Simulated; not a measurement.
Input file for the program:

Input:
```yaml
crystal:
  lattice:
    - [7.5397697357, 0.0, 0.0]
    - [0.0, 6.3484432191, 0.0]
    - [-2.3476947963, 0.0, 8.7266270085]
  atoms:
    - { symbol: Mo, position: [0.8256141556, 0.75, 0.1495221953] }
    - { symbol: Mo, position: [0.1743858444, 0.25, 0.8504778047] }
    - { symbol: Mo, position: [0.6035650578, 0.75, 0.7140384] }
    - { symbol: Mo, position: [0.3964349422, 0.25, 0.2859616] }
    - { symbol: P, position: [0.9342122036, 0.25, 0.1177697303] }
    - { symbol: P, position: [0.0657877964, 0.75, 0.8822302697] }
    - { symbol: P, position: [0.4912932219, 0.75, 0.331710143] }
    - { symbol: P, position: [0.5087067781, 0.25, 0.668289857] }
    - { symbol: O, position: [0.9696555995, 0.75, 0.3223981638] }
    - { symbol: O, position: [0.0303444005, 0.25, 0.6776018362] }
    - { symbol: O, position: [0.8107282539, 0.0545116775, 0.1172050997] }
    - { symbol: O, position: [0.1892717461, 0.9454883225, 0.8827949003] }
    - { symbol: O, position: [0.1892717461, 0.5545116775, 0.8827949003] }
    - { symbol: O, position: [0.8107282539, 0.4454883225, 0.1172050997] }
    - { symbol: O, position: [0.8997507394, 0.75, 0.7492122601] }
    - { symbol: O, position: [0.1002492606, 0.25, 0.2507877399] }
    - { symbol: O, position: [0.9812736659, 0.25, 0.9606569147] }
    - { symbol: O, position: [0.0187263341, 0.75, 0.0393430853] }
    - { symbol: O, position: [0.6002707923, 0.75, 0.2046244629] }
    - { symbol: O, position: [0.3997292077, 0.25, 0.7953755371] }
    - { symbol: O, position: [0.626610657, 0.25, 0.3449172233] }
    - { symbol: O, position: [0.373389343, 0.75, 0.6550827767] }
    - { symbol: O, position: [0.6277479236, 0.75, 0.4862274902] }
    - { symbol: O, position: [0.3722520764, 0.25, 0.5137725098] }
    - { symbol: O, position: [0.6347098392, 0.0578248964, 0.6988822652] }
    - { symbol: O, position: [0.3652901608, 0.9421751036, 0.3011177348] }
    - { symbol: O, position: [0.3652901608, 0.5578248964, 0.3011177348] }
    - { symbol: O, position: [0.6347098392, 0.4421751036, 0.6988822652] }
    - { symbol: O, position: [0.6450350758, 0.75, 0.9134168152] }
    - { symbol: O, position: [0.3549649242, 0.25, 0.0865831848] }
kpoints:
  mp_grid: { grid: [4, 5, 4] }
  band_path:
    path:
      - [[0.0, 0.0, 0.0], [0.0, 0.5, 0.0], [0.0, 0.5, 0.5], [0.0, 0.0, 0.5], [0.0, 0.0, 0.0], [-0.5, 0.0, 0.5], [-0.5, 0.5, 0.5], [0.0, 0.5, 0.0], [-0.5, 0.5, 0.0], [-0.5, 0.0, 0.0], [0.0, 0.0, 0.0]]  # Γ-Z-D-B-Γ-A-E-Z-C_2-Y_2-Γ
      - [VBM, CBM]
    npoints: 6
hamiltonian:
  xc: r2scan
  pseudopotentials: { kind: paw }
scf:
  n_extra_bands: 40
  convergence: { dr2_threshold: 0.0000000001 }
  occupations: { method: fixed }
checkpoint: { write: static.run }
output:
  forces: true
  stress: true
  eigenvalues: true
  cutoff_correction: 700 eV
  dos:
    e_range: [-15.0, 12.0]
    de: 0.05
    nscf_kmesh: { grid: [6, 7, 5] }
    projected: { site_lists: { cell: [Mo, O, P] } }
```

Output (shortened):

```
Pseudopotential: Mo, paw, valence charge 14
Pseudopotential: P, paw, valence charge 5
Pseudopotential: O, paw, valence charge 6
Functional definition: r2SCAN
Crystal: 30 atoms, lattice volume = 417.707 Å³
Basis set: ecut = 500 eV, 10635 PW (Γ), exchange–correlation on 240×192×288 points (64 copies of the dense FFT grid, shifted against one another)
Bands: 144, of which v1, the nominal top of the filled ones, is band 104 counted from 1 (103 counted from 0)
Symmetry: 4 space group operations
Space group: P21/m (ITA 11), of the structure as read, at distance tolerance 7.5e-5 Å
k-points: 30 of 80
SCF iter   1: F=—  HF=-35424.023074 eV  |F-HF|=—  |Δ(HF+E_count)|=         —  Δρ=1.69e-2  dr2=1.80e0  dr2_τ=3.01e0  ethr=1.77e-3  ⟨swp⟩=4.9  Hψ=16344  notcnv=0  defer=1138
preconditioner: auto → Resta (q_TF=auto, 2.429 Å⁻¹)
SCF iter   2: F=—  HF=-35424.200219 eV  |F-HF|=—  |Δ(HF+E_count)|=   1.77e-1  Δρ=1.14e-2  dr2=5.23e-1  dr2_τ=1.67e-1  ethr=8.67e-4  ⟨swp⟩=3.2  Hψ=8068  notcnv=0  defer=1139
SCF iter   3: F=—  HF=-35424.136572 eV  |F-HF|=—  |Δ(HF+E_count)|=   6.36e-2  Δρ=4.56e-3  dr2=8.22e-2  dr2_τ=9.65e-3  ethr=2.52e-4  ⟨swp⟩=2.5  Hψ=5479  notcnv=0  defer=1140
SCF iter   4: F=—  HF=-35424.125944 eV  |F-HF|=—  |Δ(HF+E_count)|=   1.06e-2  Δρ=2.04e-3  dr2=1.67e-2  dr2_τ=1.97e-3  ethr=3.95e-5  ⟨swp⟩=2.9  Hψ=4837  notcnv=0  defer=1140
SCF iter   5: F=—  HF=-35424.124414 eV  |F-HF|=—  |Δ(HF+E_count)|=   1.53e-3  Δρ=9.36e-4  dr2=4.25e-3  dr2_τ=5.94e-4  ethr=8.03e-6  ⟨swp⟩=2.4  Hψ=5416  notcnv=0  defer=1140
SCF iter   6: F=—  HF=-35424.124198 eV  |F-HF|=—  |Δ(HF+E_count)|=   2.16e-4  Δρ=3.21e-4  dr2=6.43e-4  dr2_τ=7.27e-5  ethr=2.04e-6  ⟨swp⟩=2.0  Hψ=5415  notcnv=0  defer=1140
SCF iter   7: F=—  HF=-35424.124361 eV  |F-HF|=—  |Δ(HF+E_count)|=   1.63e-4  Δρ=2.26e-4  dr2=2.60e-4  dr2_τ=3.28e-5  ethr=3.09e-7  ⟨swp⟩=2.0  Hψ=5249  notcnv=0  defer=1139
SCF iter   8: F=—  HF=-35424.124420 eV  |F-HF|=—  |Δ(HF+E_count)|=   5.93e-5  Δρ=8.77e-5  dr2=4.55e-5  dr2_τ=5.53e-6  ethr=1.25e-7  ⟨swp⟩=2.0  Hψ=5386  notcnv=0  defer=1138
SCF iter  18: F=-35424.125239 eV  HF=-35424.125239 eV  |F-HF|=4.37e-11  |Δ(HF+E_count)|=  2.91e-10  Δρ=1.31e-7  dr2=7.07e-11  dr2_τ=9.31e-12  ethr=1.00e-12  ⟨swp⟩=16.0  Hψ=28083  notcnv=0
SCF 1 converged in 18 iterations: F = -35424.125239 eV  dr2 = 7.07e-11
NSCF: frozen V_eff on 80 k-points
NSCF: frozen V_eff on 80 k-points
NSCF: frozen V_eff on 80 k-points
NSCF: frozen V_eff on 80 k-points
NSCF: frozen V_eff on 80 k-points
NSCF: frozen V_eff on 62 k-points
NSCF: frozen V_eff on 25 k-points
NSCF: frozen V_eff on 30 k-points
NSCF: frozen V_eff on 16 k-points
NSCF: frozen V_eff on 24 k-points
NSCF: frozen V_eff on 16 k-points
NSCF: frozen V_eff on 5 k-points
NSCF: frozen V_eff on 68 k-points
NSCF: frozen V_eff on 64 k-points
SCF converged after 18 iterations
Free energy (F): -35424.125239 eV
Harris-Foulkes:  -35424.125239 eV  (|F-HF|=4.37e-11)
Internal energy: -35424.125239 eV  (E = F + TS)
E sigma→0 (E₀):  -35424.125239 eV
Estimated correction to a cutoff of 700 eV: -0.114637 eV
Fermi energy:    2.998643 eV
--- Per-component energies (eV) ---
  E_band       = -2067.293592
  E_kinetic    = 5949.624966
  E_local      = -19467.885956  (includes V_loc(G=0)·N_el)
  E_nonlocal   = 1715.329172
  E_hartree    = 7264.691609
  E_xc         = -2557.590036
  E_vxc        = -3612.920565  (∫ρ·V_xc dr)
  E_paw        = -18688.415761  (= ΣΔE_a)
  E_vpaw       = -1417.712180  (= ΣTr[D̂ρ^β])
  E_aug_tail   = 0.023326  (compensation charges beyond the density's cutoff)
  E_vtau       = 236.864619  (kinetic-family band-sum trace: ∫τ·v_τ [+ j·A + Jᵃ·Aᵃ] dr)
  E_ewald      = -9637.951675
  E_core_change = -1.950883  (= ΣΔE_core)
  E_smearing   =  0.000000  (= −TS)
  E_closure    =  0.000000  (closes the sum)
  Σ components = -35424.125239   (vs F -35424.125239, Δ=0.00e0)
  [band-id]    e_kinetic+e_local+e_nonlocal+2·e_hartree+e_vxc+e_vpaw+e_augmentation_tail+e_vtau = -2067.293399   (vs E_band -2067.293592, Δ=1.92e-4)
--- Forces (eV/Å), atoms counted from 1 ---
  atom   1  Mo     0.00164741     0.00000000     0.00071058
  atom   2  Mo    -0.00164741     0.00000000    -0.00071058
  atom   3  Mo     0.00061462     0.00000000     0.00032149
  atom   4  Mo    -0.00061462     0.00000000    -0.00032149
  atom   5  P     -0.00431116     0.00000000     0.00351767
  atom   6  P      0.00431116     0.00000000    -0.00351767
  atom   7  P     -0.00225991     0.00000000     0.00059429
  atom   8  P      0.00225991     0.00000000    -0.00059429
  atom   9  O      0.00017513     0.00000000     0.00016118
  atom  10  O     -0.00017513     0.00000000    -0.00016118
  atom  11  O      0.00074529     0.00184647    -0.00155904
  atom  12  O     -0.00074529    -0.00184647     0.00155904
  atom  13  O     -0.00074529     0.00184647     0.00155904
  atom  14  O      0.00074529    -0.00184647    -0.00155904
  atom  15  O     -0.00083373     0.00000000     0.00048398
  atom  16  O      0.00083373     0.00000000    -0.00048398
  atom  17  O      0.00223846     0.00000000    -0.00167897
  atom  18  O     -0.00223846     0.00000000     0.00167897
  atom  19  O      0.00051352     0.00000000     0.00003591
  atom  20  O     -0.00051352     0.00000000    -0.00003591
  atom  21  O     -0.00001036     0.00000000    -0.00004790
  atom  22  O      0.00001036     0.00000000     0.00004790
  atom  23  O      0.00015138     0.00000000     0.00012783
  atom  24  O     -0.00015138     0.00000000    -0.00012783
  atom  25  O     -0.00103150    -0.00022022     0.00049210
  atom  26  O      0.00103150     0.00022022    -0.00049210
  atom  27  O      0.00103150    -0.00022022    -0.00049210
  atom  28  O     -0.00103150     0.00022022     0.00049210
  atom  29  O     -0.00048562     0.00000000    -0.00086753
  atom  30  O      0.00048562     0.00000000     0.00086753
  max |Σ_I F_I| component: 4.34e-19 eV/Å
--- Stress (GPa, compression-positive) ---
       -0.005922       0.000000       0.001975
        0.000000       0.001274       0.000000
        0.001979       0.000000       0.002711
  P = ⅓ Tr σ = -0.0006 GPa (-0.006 kbar)
--- Band table (eV; the first three rows and the last of 30) ---
  k-point 0: bands = ["-61.0257", "-61.0257", "-60.2679", "-60.2679", "-34.6807", "-34.6807", "-34.3438", "-34.3433", "-34.2981", "-34.2979", "-33.9134", "-33.9132", "-33.6911", "-33.6908", "-33.5616", "-33.5611", "-18.7398", "-18.5619", "-18.5614", …
  k-point 1: bands = ["-61.0257", "-61.0257", "-60.2679", "-60.2679", "-34.6807", "-34.6807", "-34.3438", "-34.3433", "-34.2981", "-34.2979", "-33.9134", "-33.9131", "-33.6911", "-33.6908", "-33.5616", "-33.5611", "-18.7296", "-18.5959", "-18.5397", …
  k-point 2: bands = ["-61.0257", "-61.0257", "-60.2679", "-60.2679", "-34.6807", "-34.6807", "-34.3438", "-34.3433", "-34.2981", "-34.2979", "-33.9134", "-33.9131", "-33.6911", "-33.6908", "-33.5616", "-33.5611", "-18.7165", "-18.6177", "-18.5323", …
  k-point 29: bands = ["-61.0257", "-61.0257", "-60.2679", "-60.2679", "-34.6807", "-34.6807", "-34.3436", "-34.3435", "-34.2983", "-34.2983", "-33.9133", "-33.9132", "-33.6910", "-33.6909", "-33.5618", "-33.5616", "-18.5356", "-18.4897", "-18.4789", …
```

Cost: very roughly 60 core-minutes on shared cores.

Space group P2_1/m. The first step of the workflow began from a Materials Project structure, measured or hypothetical; the Crystallography Open Database copy checked does not list it. COD files the formula under space group No. 62, so this cell is another polymorph or a model. Its standing as an ambient phase is unchecked. Symmetry was held in the r²SCAN relaxation; whether a distortion lowers the energy is not shown. No spin polarisation was allowed. No Hubbard U is applied. Spin–orbit coupling is left out wherever it is not named.

Potentials: the later of the program's two PAW sets.

The program is a plane-wave DFT code.
